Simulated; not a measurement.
Relaxed-ion elastic tensor of CdTe (rock salt, Fm-3m) in GPa (Voigt order), PBEsol in a plane-wave PAW code; density 7.39 g/cm³, 26.97 Å³ per atom.

|  | 1 | 2 | 3 | 4 | 5 | 6 |
|---|---|---|---|---|---|---|
| 1 | 103 | 33.3 | 33.3 | 0.0 | 0.0 | 0.0 |
| 2 | 33.3 | 103 | 33.3 | 0.0 | 0.0 | 0.0 |
| 3 | 33.3 | 33.3 | 103 | 0.0 | 0.0 | 0.0 |
| 4 | 0.0 | 0.0 | 0.0 | 17.0 | 0.0 | 0.0 |
| 5 | 0.0 | 0.0 | 0.0 | 0.0 | 17.0 | 0.0 |
| 6 | 0.0 | 0.0 | 0.0 | 0.0 | 0.0 | 17.0 |

Problem. Is the crystal mechanically stable?

Solution. Yes: the smallest eigenvalue of C is 17.0 GPa.

Problem. Work out the Voigt, Reuss and Hill averages.

Solution. K_V = 56.4, K_R = 56.4, K_H = 56.4; G_V = 24.0, G_R = 21.3, G_H = 22.7 GPa.

Problem. Give Young's modulus, Poisson's ratio, Pugh's ratio and the universal anisotropy index.

Solution. E = 9KG/(3K + G) = 60.0 GPa; ν = 0.32; K/G = 2.49 (ductile by the Pugh limit of 1.75); A_U = 5G_V/G_R + K_V/K_R − 6 = 0.64.

Problem. Estimate the sound speeds and the Debye temperature.

Solution. v_l = √((K + 4G/3)/ρ) = 3420 m/s, v_t = √(G/ρ) = 1750 m/s, mean 1960 m/s; Θ = (h/k)(3n/4πV)^(1/3) v_m = 195 K.

Problem. Give the Zener ratio and Young's modulus along [100], [110] and [111].

Solution. A = 2C44/(C11 − C12) = 0.49; 1/E = S11 − 2(S11 − S12 − S44/2)Γ with Γ = 0, 1/4, 1/3 gives 86.3, 52.3, 46.3 GPa.

Problem. Solve the Christoffel equation for the three sound speeds along [100], [110], [111].

Solution. Eigenvalues of C_ijkl n_j n_l equal ρv². In km/s, slowest first: [100] 1.52, 1.52, 3.73; [110] 1.52, 2.17, 3.39; [111] 1.97, 1.97, 3.27.

This is a known high-pressure phase of the composition, computed here at zero pressure and temperature. The PBEsol relaxation kept the symmetry of its start; whether a distortion lowers the energy is not shown. As this level gives no gap, shear constants depend on the k-mesh and smearing (Fermi–Dirac, 0.1 eV here). Spin–orbit coupling is left out wherever it is not named.

Potentials: the earlier of the program's two PAW sets. The files were generated under PBE; for other functionals the program regenerates the frozen cores, and for LDA and PBEsol the local potential too.
